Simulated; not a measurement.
## Does relaxation matter for the field gradients of HfO2 with Au replacing Hf?

Start: a supercell of HfO2 (baddeleyite type, P2_1/c) built from a COD entry, with all atoms left at the host's positions.

```
Au Hf O
1.0
    -5.97666    5.18570    5.21387
     4.25934   -5.18570    5.21387
     5.97666    5.18570   -5.21387
Au Hf O
1 15 32
Direct
  0.12385 0.24175 0.15760
  0.62385 0.74175 0.15760
  0.62385 0.24175 0.65760
  0.12385 0.74175 0.65760
  0.41585 0.50825 0.63210
  0.91585 0.00825 0.63210
  0.91585 0.50825 0.13210
  0.41585 0.00825 0.13210
  0.87615 0.75825 0.84240
  0.37615 0.25825 0.84240
  0.37615 0.75825 0.34240
  0.87615 0.25825 0.34240
  0.58415 0.49175 0.36790
  0.08415 0.99175 0.36790
  0.08415 0.49175 0.86790
  0.58415 0.99175 0.86790
  0.61910 0.46440 0.60340
  0.11910 0.96440 0.60340
  0.11910 0.46440 0.10340
  0.61910 0.96440 0.10340
  0.13900 0.28560 0.40470
  0.63900 0.78560 0.40470
  0.63900 0.28560 0.90470
  0.13900 0.78560 0.90470
  0.38090 0.53560 0.39660
  0.88090 0.03560 0.39660
  0.88090 0.53560 0.89660
  0.38090 0.03560 0.89660
  0.86100 0.71440 0.59530
  0.36100 0.21440 0.59530
  0.36100 0.71440 0.09530
  0.86100 0.21440 0.09530
  0.33915 0.21045 0.20290
  0.83915 0.71045 0.20290
  0.83915 0.21045 0.70290
  0.33915 0.71045 0.70290
  0.49245 0.53955 0.87870
  0.99245 0.03955 0.87870
  0.99245 0.53955 0.37870
  0.49245 0.03955 0.37870
  0.66085 0.78955 0.79710
  0.16085 0.28955 0.79710
  0.16085 0.78955 0.29710
  0.66085 0.28955 0.29710
  0.50755 0.46045 0.12130
  0.00755 0.96045 0.12130
  0.00755 0.46045 0.62130
  0.50755 0.96045 0.62130
```

Atoms are numbered from 1 in the order listed; like atoms form one site, named after its first atom.

Computed with an electronic-structure code: DFT, PBE, plane waves and PAW, scalar-relativistic, 420 eV cutoff, Γ-centred 3×3×3 k-points, Fermi–Dirac smearing 0.01 eV, cell charge -1.

The largest force at the start is 2.8 eV/Å. Relaxing the ions at fixed cell moves them by 0.689 Å at most (atom 46, O) and 0.150 Å rms.

| site | atom | moved (Å) | first shell before | first shell after | V_zz before (10²¹ V/m²) | η before |
| --- | --- | --- | --- | --- | --- | --- |
| Au | 1 | 0.255 | 7 O at 2.03–2.25 Å | 4 O at 1.99–2.11 Å; also 2 O at 2.48–2.55 Å | -27.2 | 0.52 |
| Hf3 | 3 | 0.016 | 7 O at 2.03–2.25 Å | 7 O at 2.05–2.24 Å | 12.09 | 0.56 |
| Hf4 | 4 | 0.032 | 7 O at 2.03–2.25 Å | 7 O at 2.06–2.25 Å | 12.17 | 0.52 |
| Hf6 | 6 | 0.027 | 7 O at 2.03–2.25 Å | 7 O at 2.03–2.23 Å | 12.05 | 0.71 |
| Hf7 | 7 | 0.067 | 7 O at 2.03–2.25 Å | 7 O at 2.06–2.24 Å | 12.27 | 0.22 |
| Hf9 | 9 | 0.083 | 7 O at 2.03–2.25 Å | 7 O at 1.99–2.26 Å | 13.38 | 0.37 |
| Hf12 | 12 | 0.036 | 7 O at 2.03–2.25 Å | 7 O at 2.04–2.26 Å | 11.01 | 0.70 |
| Hf13 | 13 | 0.087 | 7 O at 2.03–2.25 Å | 7 O at 2.04–2.27 Å | 11.46 | 0.58 |
| Hf14 | 14 | 0.039 | 7 O at 2.03–2.25 Å | 7 O at 2.00–2.28 Å | 12.73 | 0.35 |
| Hf16 | 16 | 0.031 | 7 O at 2.03–2.25 Å | 7 O at 2.02–2.23 Å | 12.02 | 0.66 |
| O21 | 21 | 0.073 | 3 Hf at 2.14–2.25 Å, 1 Au at 2.17 Å | 1 Au at 2.09 Å, 3 Hf at 2.15–2.28 Å | 3.06 | 0.19 |
| O22 | 22 | 0.080 | 4 Hf at 2.14–2.25 Å | 4 Hf at 2.12–2.23 Å | -1.08 | 0.92 |
| O28 | 28 | 0.026 | 4 Hf at 2.14–2.25 Å | 4 Hf at 2.16–2.25 Å | 0.98 | 0.61 |
| O33 | 33 | 0.117 | 1 Au at 2.03 Å, 2 Hf at 2.07–2.12 Å | 1 Au at 2.04 Å, 2 Hf at 2.09–2.18 Å | 9.46 | 0.31 |
| O38 | 38 | 0.177 | 2 Hf at 2.03–2.12 Å, 1 Au at 2.07 Å | 1 Au at 1.99 Å, 2 Hf at 2.07–2.18 Å | 8.07 | 0.22 |
| O46 | 46 | 0.689 | 2 Hf at 2.03–2.07 Å, 1 Au at 2.12 Å | 2 Hf at 1.99–2.00 Å, angle 154°; also 1 Au at 2.48 Å | 4.64 | 0.60 |

Question: What are V_zz and η after the relaxation?

Answer: 

| site | atom | V_zz after | η after | change of V_zz |
| --- | --- | --- | --- | --- |
| Au | 1 | -47.5 | 0.21 | -20.29 |
| Hf3 | 3 | 16.18 | 0.47 | +4.09 |
| Hf4 | 4 | 11.10 | 0.35 | -1.07 |
| Hf6 | 6 | 15.39 | 0.39 | +3.34 |
| Hf7 | 7 | 12.49 | 0.63 | – |
| Hf9 | 9 | 13.21 | 0.45 | – |
| Hf12 | 12 | 13.95 | 0.94 | +2.94 |
| Hf13 | 13 | 13.72 | 0.71 | +2.26 |
| Hf14 | 14 | 27.7 | 0.49 | +15.00 |
| Hf16 | 16 | 11.75 | 0.63 | -0.27 |
| O21 | 21 | 8.65 | 0.19 | +5.59 |
| O22 | 22 | -1.18 | 0.48 | -0.10 |
| O28 | 28 | 1.05 | 0.94 | +0.07 |
| O33 | 33 | 12.78 | 0.33 | +3.32 |
| O38 | 38 | 12.57 | 0.34 | +4.50 |
| O46 | 46 | -2.21 | 0.79 | -6.85 |

The largest change of V_zz along a kept axis is on Au, from -27.2 to -47.5. In per cent, |V_zz| changes by +75 on Au, -9 to +118 on Hf, +35 to +183 on O (all sites that start above 2, bar those whose gradient vanishes or changes sign or whose main axis turns by over 40°). Where |V_zz| stays above 0.1 and the axes keep their order, η moves most on O22, from 0.92 to 0.48. On Au, Hf3, Hf6, Hf16, Hf13, Hf12, Hf11, Hf10 and 1 more site (not all in the table) V_xx and V_yy change places (or their axes turn by over 50°), so the two values of η hide a larger change. V_zz changes sign on O46 (axis turned by 33°), O19 (axis turned by 23°) (not all in the table). On Hf9, Hf7, O39, O42, O41, O40, O45, O36 and 11 more sites (not all in the table) the largest principal value lies along another axis in the second run, so the two V_zz can't be compared directly. The table leaves out 32 of the 48 sites, with |V_zz| up to 22.02; their tensors move by 11.54 at most along any direction. The statements above cover all sites. The electronic state changes along with the positions (a gap opens), so the changes aren't those of geometry alone. The host's own positions weren't relaxed first, so part of the change far from the defect can be the host's relaxation.

The defect repeats with the cell of 48 atoms, so it feels its images: sites between two images don't show the values beside a lone defect, and zeros or small values of η there can come from the images' arrangement. Hf and O carry a gradient in the pure host already, so the values there aren't the defect's effect alone. A uniform background compensates the cell's charge. Spin–orbit coupling is left out, which by the program's warning shifts gradients at and beside heavy atoms such as Au by some per cent, and by up to a factor of two.
Before: The run isn't spin-polarised, and a state with spin may lie lower. The defect cell has no gap above 0.1 eV on its mesh, so the values can hang on the smearing and the k-mesh. The cell keeps the host's lattice, and with the defect in it the PBE pressure is 6 GPa (in a charged cell this depends on the convention for the mean potential). The neighbours have not yet relaxed around the defect (largest force 2.8 eV/Å), and relaxing can change the values around it severalfold.

Of two timed runs behind this (inputs of 48 atoms), the shorter needed 4.3 min of wall time and the longer 27 min, on 4 threads of Arm Neoverse V2. Launch command: `dft run input.yaml --threads 4 --pin off --max-ram 10240MiB --backend cpu --events-out ev --progress --plain --runs-dir out`. The machines were shared, and the program was a development build.
